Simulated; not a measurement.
GeTe (R3m), relaxed with PBE (plane waves, PAW): a = b = 4.2272 Å, c = 10.9386 Å, α = β = 90.00°, γ = 120.00°.

- gap (eV): 0.56
- ΔH_f (eV/atom): -0.09

Question: The same phase is relaxed and computed with r²SCAN in the same code. What are the cell and these values now?

Answer: a = b = 4.1877 Å, c = 11.0750 Å, α = β = 90.00°, γ = 120.00°.

gap (eV): 0.59
ΔH_f (eV/atom): -0.03

Weakly bound layers, chains or molecules computed without a dispersion correction, so cells and soft constants are ill determined: GeTe, R3m (Ge on 3a, Te on 3a) with PBE; GeTe, R3m (Ge on 3a, Te on 3a) with r²SCAN. All cells were relaxed under the symmetry of their starts (and spin orders); stability against distortions was not tested throughout. Scalar-relativistic: spin–orbit coupling is off unless named, which matters more the heavier the elements.

Potentials: the earlier of the program's two PAW sets.

The program is a plane-wave DFT code.

Formation energies count from the lowest solids of the elements computed at the same level, not from gases.
